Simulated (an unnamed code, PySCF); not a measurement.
Q: Name substances whose values fall in all of these windows: dipole moment 0.13 to 0.18 D (PBE/def2-TZVPD, PySCF); atomisation energy 170 to 250 kcal/mol (CCSD(T)/CBS(cc-pVQZ,cc-pV5Z) + [CCSDT(Q) - CCSD(T)]/cc-pVDZ + core + X2C, the unnamed code); orbital gap 6.3 to 9.5 eV (r2SCAN/def2-TZVPD, PySCF).

A: This is not unique; one that fits is 

| substance | dipole moment | atomisation energy | orbital gap | conditions |
|---|---|---|---|---|
| F3N (SMILES FN(F)F) | 0.15 D | 207.3 kcal/mol | 8.02 eV | gas phase, geometry B3LYP-D3(BJ)/def2-TZVP; electronic, to ground-state atoms. No spin-orbit coupling |

Stability and synthesis are not judged here.
